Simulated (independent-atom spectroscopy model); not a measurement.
# CsSiBiS₄: electron backscattering and penetration

Material: CsSiBiS₄, density 3.925 g/cm³ (from a DFT-relaxed cell). Monte Carlo simulation with 6000 electron tracks, free-atom Dirac elastic cross sections and the Joy-Luo stopping power; no straggling, secondaries or channelling.

Input settings:

```yaml
task: "sem"
elements: ["Cs", "Si", "Bi", "S"]
counts: [1, 1, 1, 4]
density: 3.925   # g/cm^3
beam_energy: [3, 15, 30]   # keV
tilt: 0   # deg
```

Beam tilt 0° from the normal.

```
beam (keV)  backscatter coefficient  mean exit energy / beam energy  depth holding 99 % of tracks (nm)  median deposition depth (nm)  radius holding 90 % of exits (nm)
         3                     0.34                            0.71                                140                            40                                 64
        15                     0.38                            0.73                               1500                           460                                800
        30                     0.39                            0.74                               4600                          1400                               2400
```

Run: 1.8 s of CPU time on 1 thread of Intel(R) Xeon(R) Processor @ 2.60GHz (shared host), peak memory 0.87 GiB.
